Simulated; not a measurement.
Theory: DFT PBE, scalar-relativistic, plane waves, PAW. All cells share a 420 eV cutoff and Γ-centred k meshes spaced at most 0.3 Å⁻¹ (0.19 for metals, 2π included).

These are static lattice energies at zero pressure. The comparison covers the computed candidates alone. For metals, differences of a few meV/atom aren't resolved. No dispersion correction is applied, so the spacing between layers, chains or molecules is poorly fixed, and with it the volume and density (Hg2Sb I4_1/amd). Spin–orbit coupling is left out. No run is spin-polarised.

3 distinct structures were compared, and 2 of them are shown here.

**Question.** Which of these relaxed structures of Hg2Sb is the lowest in energy?
A.

```xyz
3
Lattice="-2.0631 2.0631 4.6623 2.0631 -2.0631 4.6623 2.0631 2.0631 -4.6623" Properties=species:S:1:pos:R:3 pbc="T T T"
Hg    0.0000    0.0000    6.2020
Hg    0.0000    0.0000    3.1226
Sb    0.0000    0.0000    0.0000
```

B.

```xyz
6
Lattice="-1.5192 1.5192 19.0163 1.5192 -1.5192 19.0163 1.5192 1.5192 -19.0163" Properties=species:S:1:pos:R:3 pbc="T T T"
Hg    0.0000    0.0000   15.8400
Hg    1.5192    0.0000    6.3319
Hg    1.5192    0.0000   12.6844
Hg    0.0000    0.0000   22.1925
Sb    0.0000    0.0000    0.0000
Sb    0.0000    1.5192    9.5081
```

**Answer.** B. The I4_1/amd (No. 141) one; the other lies 58 meV/atom higher.

Time and hardware: 5 of the runs behind this (PBE cell relaxation; inputs of 2 to 6 atoms) took 1.8 to 34 min of wall time each (median 3.5 min), on one thread of various AMD EPYC and Intel Xeon processors (where recorded). Launch command of the longest: `dft run input.yaml --threads 1 --pin off --max-ram 2560MiB --backend cpu --events-out ev --progress --plain --runs-dir out`. Some hosts were shared, and the program was a development build.
